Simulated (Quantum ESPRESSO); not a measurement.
```
CELL_PARAMETERS angstrom
      4.14986     0.00000     0.00000
     -2.07493     3.59388     0.00000
      0.00000     0.00000     7.32650
ATOMIC_POSITIONS crystal
  La 0.66667 0.33333 0.75000
  La 0.33333 0.66667 0.25000
  F  0.33333 0.66667 0.92003
  F  0.66667 0.33333 0.07997
  F  0.66667 0.33333 0.42003
  F  0.33333 0.66667 0.57997
  F  0.00000 0.00000 0.25000
  F  0.00000 0.00000 0.75000
```
Geometry: a computed entry of the Materials Project; it was not checked against measured cells. It is LaF3 in P6₃/mmc; whether this form has been observed was not checked. Stability against distortions was not tested. The run has no spin polarisation.

A lattice sum over point charges, one formal value an element (La +3, F -1), with no Sternheimer factor, costs far less than a self-consistent run. Taken along the main axis of each site's self-consistent tensor, it gives:

```tsv
site	V along that axis, point charges (a.u.)
La (atoms 1, 2)	0.000
F1 (atoms 3, 4, 5, 6)	0.031
F2 (atoms 7, 8)	-0.074
```

Problem. How do the values of a PBE PAW density (pw.x of a modified build of Quantum ESPRESSO, JTH datasets) with the all-electron reconstruction of Petrilli and co-workers compare?

Solution. 
```csv
site,"Vzz, PAW (a.u.)",PAW over point charges
La,-0.255,–
F1,0.047,1.5
F2,-0.250,3.4
```
  Cores are frozen. Against all-electron runs on small test molecules, this scheme's |Vzz| missed by −6 to +4 % (−29 % in KF) on F. La had no test against all-electron runs. Spin–orbit coupling is left out, a limit on La.
